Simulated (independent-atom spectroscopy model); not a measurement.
## CeInIr: ion backscattering

Material: CeInIr, density 11.322 g/cm³ (from a DFT-relaxed cell). Simulated ion backscattering from a thin film (Rutherford cross sections with L'Ecuyer screening, mean atomic weights, no energy loss or resonances); ideal resolution, and atoms about as light as the ion give no peak.

Input settings:

```yaml
task: "rbs"
elements: ["Ce", "In", "Ir"]
counts: [1, 1, 1]
density: 11.322   # g/cm^3
ion: "He"
ion_energy: 2.0   # MeV
scattering_angle: 170   # deg
```

Conditions: 2 MeV ⁴He ions, scattering angle 170°.

| energy (keV) | assignment | relative intensity | kinematic factor | cross section (b/sr) |
| --- | --- | --- | --- | --- |
| 1741 | In | 40.7 | 0.8707 | 3.12 |
| 1786 | Ce | 57.0 | 0.8928 | 4.37 |
| 1841 | Ir | 100.0 | 0.9207 | 7.67 |

Problem. How do the shares of the listed intensity compare with the atomic fractions?

Solution. Ir: 50.6 % of the intensity, 33.3 % of the atoms; Ce: 28.8 % of the intensity, 33.3 % of the atoms; In: 20.6 % of the intensity, 33.3 % of the atoms. The Rutherford cross section grows roughly as Z².
